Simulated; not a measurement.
MgO in space group P6_3/mmc (No. 194; Mg on 2c, O on 2d) at seven volumes, the unnamed program at the HSE06 level (PAW), shape and atoms relaxed at each. One row is withheld.

```tsv
V (Å³/atom)	P (GPa)	gap on the k-mesh (eV)
10.010	15.67	5.60
10.341	9.62	5.41
10.671	?	?
11.001	-0.02	5.05
11.331	-3.84	4.88
11.661	-7.14	4.73
11.991	-9.96	4.58
```

Task: Fit the shown pressures and predict the withheld one.

Result: P = (3/2)B₀(x^(7/2) − x^(5/2))[1 + (3/4)(B′ − 4)(x − 1)] with x = (V₀/V)^(2/3). Least squares on the six rows gives V₀ = 11.000 Å³/atom, B₀ = 137 GPa, B′ = 4.04. At V = 10.671, x = 1.0204 and P = 4.42 GPa. The run itself gave 4.44 GPa.

Task: Do the same for the gap.

Result: A parabola in y = ln(V/V₀) gives E_g = 5.05 + (-5.6)y + (2)y² eV; at y = -0.0304 that is 5.22 eV. The run gave 5.22 eV.

The first step of the workflow began from a Materials Project structure, measured or hypothetical; the Crystallography Open Database copy checked does not list it. It is not the phase usual at ambient conditions (space group No. 225). The HSE06 relaxation kept the symmetry of its start; whether a distortion lowers the energy is not shown.

Potentials: the earlier of the program's two PAW sets. The files were generated under PBE; for other functionals the program regenerates the frozen cores, and for LDA and PBEsol the local potential too.
